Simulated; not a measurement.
Relaxed-ion elastic tensor of TlI (CsCl type, Pm-3m) in GPa (Voigt order), LDA (plane waves, PAW); density 8.20 g/cm³, 33.53 Å³ per atom.

|  | 1 | 2 | 3 | 4 | 5 | 6 |
|---|---|---|---|---|---|---|
| 1 | 46.1 | 19.2 | 19.2 | 0.0 | 0.0 | 0.0 |
| 2 | 19.2 | 46.1 | 19.2 | 0.0 | 0.0 | 0.0 |
| 3 | 19.2 | 19.2 | 46.1 | 0.0 | 0.0 | 0.0 |
| 4 | 0.0 | 0.0 | 0.0 | 10.9 | 0.0 | 0.0 |
| 5 | 0.0 | 0.0 | 0.0 | 0.0 | 10.9 | 0.0 |
| 6 | 0.0 | 0.0 | 0.0 | 0.0 | 0.0 | 10.9 |

Task: Is the crystal mechanically stable?

Result: Yes: the smallest eigenvalue of C is 10.9 GPa.

Task: Work out the Voigt, Reuss and Hill averages.

Result: K_V = 28.2, K_R = 28.2, K_H = 28.2; G_V = 11.9, G_R = 11.8, G_H = 11.8 GPa.

Task: Give Young's modulus, Poisson's ratio, Pugh's ratio and the universal anisotropy index.

Result: E = 9KG/(3K + G) = 31.2 GPa; ν = 0.32; K/G = 2.38 (ductile by the Pugh limit of 1.75); A_U = 5G_V/G_R + K_V/K_R − 6 = 0.05.

Task: Estimate the sound speeds and the Debye temperature.

Result: v_l = √((K + 4G/3)/ρ) = 2320 m/s, v_t = √(G/ρ) = 1200 m/s, mean 1340 m/s; Θ = (h/k)(3n/4πV)^(1/3) v_m = 124 K.

Task: Give the Zener ratio and Young's modulus along [100], [110] and [111].

Result: A = 2C44/(C11 − C12) = 0.81; 1/E = S11 − 2(S11 − S12 − S44/2)Γ with Γ = 0, 1/4, 1/3 gives 34.8, 30.2, 28.9 GPa.

Task: Solve the Christoffel equation for the three sound speeds along [100], [110], [111].

Result: Eigenvalues of C_ijkl n_j n_l equal ρv². In km/s, slowest first: [100] 1.15, 1.15, 2.37; [110] 1.15, 1.28, 2.30; [111] 1.24, 1.24, 2.28.

The first step of the workflow began from a Materials Project structure, measured or hypothetical; the Crystallography Open Database files this formula in space group No. 221, but the cells were not matched. Whether it is the stable phase at ambient conditions was not checked. Symmetry was held in the LDA relaxation; phonons on a q-mesh show no instability. Spin–orbit coupling is left out wherever it is not named.

Potentials: the later of the program's two PAW sets.
